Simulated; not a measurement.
Input:

IrW (rock salt, Fm-3m), a = b = c = 5.147 Å, α = β = γ = 90.00°; the cell used has 2 atoms.

This is the PBEsol-relaxed structure.

Question: All from PBEsol in a plane-wave PAW code, unless another level is named. Give the highest zone-centre frequency.

Answer: 43 cm⁻¹.

Question: Next, the bulk modulus (Birch–Murnaghan fit)?

Answer: 267 GPa.

The start of the workflow was typed in or built on a structure type; neither database checked (COD, Materials Project) lists it. COD files the formula under space group No. 51. Whether it is the stable phase at ambient conditions was not checked. The PBEsol relaxation kept the symmetry of its start. At this level the phase is mechanically unstable. No spin polarisation was allowed. Its formation energy is positive at this level, so the cell may be metastable or incomplete. As this level gives no gap, phonon frequencies hold no LO–TO term and depend on the k-mesh and smearing (Fermi–Dirac, 0.1 eV here). Scalar-relativistic: spin–orbit coupling is off unless named, which matters more the heavier the elements.

Potentials: the earlier of the program's two PAW sets. The files were generated under PBE; for other functionals the program regenerates the frozen cores, and for LDA and PBEsol the local potential too.
